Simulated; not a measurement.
DyAgB4F16: competing structures

Theory: DFT PBE, scalar-relativistic, plane waves, PAW, and for the lanthanide a 4f-in-core norm-conserving potential. All cells share a 630 eV cutoff and Γ-centred k meshes spaced at most about 0.3 Å⁻¹ (2π included). No spin polarisation.

Energies over the elements count from the elements' standard structures at the same level (F₂ as a molecule), with no fitted energy shifts.

All energies are static (0 K, no zero-point motion). The comparison covers the computed candidates alone. Weakly bound directions are ill-defined at this level, which has no dispersion term (P1 at 15.9 Å³/atom, P2, P-1), and this can change margins and order among such cells. Kohn–Sham gaps at this level usually fall short of measured ones.

Invented guesses were relaxed alike, and ends that match in structure were merged. ΔE counts from the first row. Coordination counts F atoms around Ag, B and Dy (those within 1.25 times the shortest such distance or 1.15 times the sum of covalent radii; a plus sign parts nearer from farther groups; the shortest distance is added where it is long for a bond; a slash parts the counts of unlike sites).

```tsv
#	reached from	type and space group	atoms	Å³/atom	coordination	ΔE (meV/atom)	gap on mesh (eV)
1	rigid BF4 groups on the sites of single ions; HfTiSe4 type (P1)	P1 (No. 1)	22	15.9	Dy 8, Ag 5 from 2.4 Å, B 2+2/4	0	4.15
2	rigid BF4 groups on the sites of single ions; TaTiSe4 type (P2)	P2 (No. 3)	22	15.9	Dy 8, Ag 6+2 from 2.5 Å, B 4	6	4.15
3	rigid BF4 groups on the sites of single ions; random cell	C2 (No. 5)	22	15.6	Dy 6, Ag 6 from 2.5 Å, B 3+1/4	6	4.29
4	Ag/B/Dy ordered on a cell of VF3 and F/vacancy on F	P1 (No. 1)	22	14.0	Dy 7, Ag 5 from 2.4 Å, B 3/4	10	4.10
5	rigid BF4 groups on the sites of single ions; Ag/Dy ordered on a cell of ZnI2, changed on relaxing	P-1 (No. 2)	22	17.1	Dy 6, Ag 6 from 2.5 Å, B 2+2/3+1	13	4.16
6	rigid BF4 groups on the sites of single ions; CeSiNi4 type (P1)	P1 (No. 1)	22	14.4	Dy 7, Ag 8 from 2.4 Å, B 3+1/4	14	4.40
```

The lowest: Space group P1 (No. 1), triclinic, a = 5.407 Å, b = 6.876 Å, c = 9.519 Å, α = 99.0°, β = 92.7°, γ = 90.1°. Dy has 8 F at 2.18–2.42 Å and 2 B at 2.99–3.01 Å; Ag is surrounded by 5 F at 2.42–2.58 Å; around B on its first site lie 1 F at 1.35 Å, 3 F at 1.44–1.45 Å and 1 Dy at 3.01 Å; B on its second site has 3 F at 1.35–1.40 Å and 1 F at 1.53 Å; F on its first site is surrounded by 1 B at 1.44 Å, 3 F at 2.31–2.34 Å and 1 Dy at 2.34 Å; 17 more sites not described. Its energy over the elements is −2.916 eV/atom. It lies below the elements, which doesn't yet make it stable against other compounds or structures. An observed structure of this formula, if there is one, may be missing.

```
CELL_PARAMETERS angstrom
5.40691 0.00000 0.00000
-0.00821 6.87571 0.00000
-0.44883 -1.49273 9.39097
ATOMIC_POSITIONS crystal
Dy 0.48074 0.97249 0.47238
Ag 0.99692 0.03753 0.98684
B 0.01881 0.78487 0.31959
B 0.44822 0.77312 0.79930
B 0.52663 0.18653 0.22481
B 0.00514 0.26118 0.66272
F 0.80326 0.75937 0.39809
F 0.08219 0.99270 0.35012
F 0.98414 0.71942 0.17896
F 0.22838 0.69761 0.38449
F 0.52386 0.58987 0.81522
F 0.19267 0.80215 0.81155
F 0.57907 0.92577 0.88755
F 0.49837 0.80158 0.64733
F 0.74519 0.24580 0.17645
F 0.53282 0.97360 0.22928
F 0.50733 0.26184 0.37648
F 0.31953 0.23356 0.14835
F 0.99557 0.42522 0.60200
F 0.80189 0.12328 0.59928
F 0.99581 0.28321 0.80764
F 0.23345 0.14929 0.62158
```

The second: Space group P2 (No. 3), monoclinic, a = 7.045 Å, b = 5.265 Å, c = 10.009 Å, β = 109.5°. Around Dy lie 8 F at 2.21–2.36 Å and 2 B at 2.99 Å; around Ag lie 2 F at 2.48 Å, 4 F at 2.66–2.70 Å and 2 F at 3.05 Å; B on its first site is surrounded by 3 F at 1.38–1.40 Å and 1 F at 1.52 Å; around F on its first site lie 1 B at 1.38 Å, 3 F at 2.30–2.34 Å and 1 Ag at 2.66 Å; 8 more sites not described. Counting F atoms around Ag, B and Dy, the first has Dy 8, Ag 5 from 2.4 Å, B 2+2/4 and the second has Dy 8, Ag 6+2 from 2.5 Å, B 4. Cells relaxed within their symmetry can be saddle points. Some structure types and database cells were kept out of the candidates from the start, so a known form may be missing.

The lanthanide is trivalent by construction, without f bands, f moments or other valences. The reference runs of the other elements, and any phases without the lanthanide, used 420 eV, which shifts energies against them by under 10 meV/atom. The lanthanide's reference is the lowest of its hcp, dhcp and fcc cells.
